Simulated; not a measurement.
Mg₃CdO₄ (Pmmm) at 3 levels of theory

One geometry, relaxed with PBE; plane waves with PAW potentials, scalar-relativistic. No spin polarisation. Gaps are the least over mesh and band path; pressure is positive in compression.

Space group Pmmm (No. 47). a = 3.097 Å, b = 4.430 Å, c = 6.277 Å, α = 90.00°, β = 90.00°, γ = 90.00°
```csv
atom,site,symmetry,x,y,z
Mg,2t,mm2,0.5000,0.5000,0.2603
Mg,1c,mmm,0.0000,0.0000,0.5000
Cd,1a,mmm,0.0000,0.0000,0.0000
O,1e,mmm,0.0000,0.5000,0.0000
O,2s,mm2,0.5000,0.0000,0.2770
O,1g,mmm,0.0000,0.5000,0.5000
```

| level | cutoff (eV) | k mesh | gap (eV) | pressure (GPa) |
| --- | --- | --- | --- | --- |
| PBE | 420 | 10×6×6 | 1.77 | 0.0 |

Task: What comes out on the same cell with r2SCAN, LDA?

Result:
```json
{"level": "r2SCAN", "cutoff (eV)": "500", "k mesh": "10×6×6", "gap (eV)": "2.42", "pressure (GPa)": "-5.1"}
{"level": "LDA", "cutoff (eV)": "420", "k mesh": "10×6×6", "gap (eV)": "1.68", "pressure (GPa)": "-10.2"}
```

The structure comes from a generated guess; another structure or a mixture of phases may lie lower.

Wall time of the runs with 8 atoms in the input, where recorded: PBE cell relaxation, 12 s; LDA single point, 34 s; PBE single point, 38 s; r2SCAN single point, 62 s. They ran on 4 threads of Arm Neoverse V2. Each time covers all that its run computed. The hosts were shared, and the program was a development build.
